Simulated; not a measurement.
Mo2Cl2N:
```
CELL_PARAMETERS angstrom
      2.98497     0.00000     0.00000
     -1.49248     2.58506     0.00000
      0.00000     0.00000    39.00000
ATOMIC_POSITIONS crystal
  Cl 0.33333 0.66667 0.41793
  Mo 0.66667 0.33333 0.46470
  N  0.00000 0.00000 0.50000
  Mo 0.33333 0.66667 0.53530
  Cl 0.66667 0.33333 0.58207
```
Free-standing layer in the xy plane with vacuum along z and no interaction between images.

Relaxed with PBE.

Question: All from PBE in a plane-wave PAW code, unless another level is named. Give the electronic character.

Answer: metallic.

Question: Predict the gap with spin–orbit coupling.

Answer: none.

Question: Next, the work function?

Answer: 4.28 eV.

Space group P-3m1 (M2XT2 MXene (fcc sites)-type). The layer was typed in or built on a layer type; whether it exists free-standing was not checked. The cell was relaxed with PBE under the symmetry of its start. At this level the flat layer is dynamically unstable (imaginary phonons). The workflow began spin-polarised and lost its moments. Spin–orbit coupling is left out wherever it is not named.

Potentials: the later of the program's two PAW sets.
